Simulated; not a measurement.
# How far is this BSb₂As₃ from the hull?

Theory: DFT PBE, scalar-relativistic, plane waves, PAW. All cells share a 420 eV cutoff and Γ-centred k meshes spaced at most about 0.3 Å⁻¹ (about 0.25 or finer for metals, 2π included). No spin polarisation.

The zero of energy is the elements' standard structures at the same level; no fitted shifts are applied.

All energies are static (0 K, no zero-point motion). Spin–orbit coupling, which can matter for Sb, is left out. The reference form of As is held partly by dispersion forces, which this level lacks.

The competitors are the elements and 3 reference phases of this chemical system (from databases or known types: B6As, BAs, SbAs), relaxed at the same level; other known phases may be missing.

The candidate was reached from: Ce2NiGe3 type (P6/mmm).

```cif
data_structure
_symmetry_space_group_name_H-M 'P6/mmm'
_symmetry_Int_Tables_number 191
_cell_length_a 9.0643
_cell_length_b 9.0643
_cell_length_c 3.7594
_cell_angle_alpha 90.000
_cell_angle_beta 90.000
_cell_angle_gamma 120.000
_cell_volume 267.50
loop_
_atom_site_label
_atom_site_type_symbol
_atom_site_symmetry_multiplicity
_atom_site_Wyckoff_symbol
_atom_site_fract_x
_atom_site_fract_y
_atom_site_fract_z
_atom_site_occupancy
B1 B 2 c 0.66667 0.33333 0.00000 1
Sb1 Sb 1 b 0.00000 0.00000 0.50000 1
Sb2 Sb 3 g 0.00000 0.50000 0.50000 1
As1 As 6 l 0.79702 0.20298 0.00000 1
```

Question: Is it stable, and against what?

Answer: Not stable. Its formation energy is 0.535 eV/atom. The lowest competing mixture at this composition is this:

```
phase     space group             source  share of atoms  ΔE_f (eV/atom)
   As               -            element          0.1389         -0.0005
 B6As  R-3m (No. 166)  Materials Project          0.1944          -0.174
 SbAs   R3m (No. 160)  Materials Project          0.6667          -0.010
```

The lowest database cell of As (-0.0005) lies slightly below the reference, hence the non-zero entry.

The mixture lies at -0.041 eV/atom, and the candidate lies 0.58 eV/atom above it. The candidate matches no cell in the subsets of the Crystallography Open Database and the Materials Project at hand. The margin is far too high for a likely synthesis.
